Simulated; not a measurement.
According to plane-wave PAW LDA, AlAs in the wurtzite structure (P6_3mc) relaxes to a = 3.971 Å, c = 6.529 Å. Al has 4 nearest neighbours from 2.43 Å (tetrahedral); As has 4 nearest neighbours from 2.43 Å (tetrahedral). Against the elements it lies at -0.47 eV/atom, with no fitted shifts.

It is gapped at this level: 1.61 eV (indirect). The valence maximum lies at Γ and the conduction minimum on the L–M line, 26 % of the way from L (6 equivalent valleys). The electron mass is 0.19, 0.22, 3.4 mₑ (principal values).

The bulk modulus is 754 kbar. The relaxed-ion elastic constants in GPa are C11 = 134, C12 = 52.8, C13 = 37.8, C33 = 154, C44 = 32.2. The elastic constants imply a Debye temperature near 381 K. Perturbation theory gives ε∞ = 9.31 (xx = yy), 9.74 (zz). Letting the ions move raises it to ε0 = 11.2 (xx = yy), 12.0 (zz). Born charges are Al +2.14, As -2.14 e. Without the LO–TO term the highest mode at Γ lies at 364 cm⁻¹.

The workflow started from a Materials Project entry (that database holds measured and hypothetical structures alike); the Crystallography Open Database copy checked does not list it. It is not the phase usual at ambient conditions (space group No. 216). The cell was relaxed with LDA under the symmetry of its start; its stability against distortions is not shown here. The references are the lowest solids computed at this level, not always the standard phases. Spin–orbit coupling is left out wherever it is not named.

Potentials: the later of the program's two PAW sets.
